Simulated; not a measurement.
A relaxed structure of TiO2. Method: PBE (plane waves to 420 eV, PAW, scalar-relativistic).

```cif
data_O8Ti4
_chemical_formula_sum 'Ti4 O8'
_space_group_name_H-M_alt 'P 1'
_space_group_IT_number 1
_cell_length_a 5.98157
_cell_length_b 3.77530
_cell_length_c 9.03107
_cell_angle_alpha 90.000
_cell_angle_beta 90.000
_cell_angle_gamma 90.000
loop_
_space_group_symop_operation_xyz
  'x, y, z'
loop_
_atom_site_label
_atom_site_type_symbol
_atom_site_fract_x
_atom_site_fract_y
_atom_site_fract_z
_atom_site_occupancy
Ti1 Ti 0.99547 0.25000 0.13613 1
Ti2 Ti 0.49547 0.25000 0.36387 1
Ti3 Ti 0.00453 0.75000 0.86387 1
Ti4 Ti 0.50453 0.75000 0.63613 1
O1 O 0.74881 0.25000 0.25912 1
O2 O 0.24881 0.25000 0.24088 1
O3 O 0.25119 0.75000 0.74088 1
O4 O 0.75119 0.75000 0.75912 1
O5 O 0.03035 0.25000 0.91713 1
O6 O 0.53035 0.25000 0.58287 1
O7 O 0.96965 0.75000 0.08287 1
O8 O 0.46965 0.75000 0.41713 1
```

### Question
Find the space group and the Wyckoff positions (tolerance 0.01 Å).

### Answer
Space group Pnma (No. 62); a = 5.982 Å, b = 3.775 Å, c = 9.031 Å, α = 90.00°, β = 90.00°, γ = 90.00°

| atom | site | symmetry | x | y | z |
|---|---|---|---|---|---|
| Ti | 4c | .m. | 0.4955 | 0.2500 | 0.3639 |
| O | 4c | .m. | 0.2488 | 0.2500 | 0.2409 |
| O | 4c | .m. | 0.0304 | 0.2500 | 0.9171 |

### Question
Give the shortest distances between elements (the closest pairs, up to four, under 3.6 Å).

### Answer
O–Ti 1.79 Å; O–O 2.44 Å; Ti–Ti 3.10 Å.

```json
{
  "volume_per_atom": "17.00 Å³"
}
```

No spin polarisation in the result.

The run could not lose the symmetry of its start.

The first start was generated by placing the elements on the sites of a structure type. A measured structure of TiO2 has the same space group, Pnma (No. 62); the sites were not compared with it. Another known form has space group No. 61.
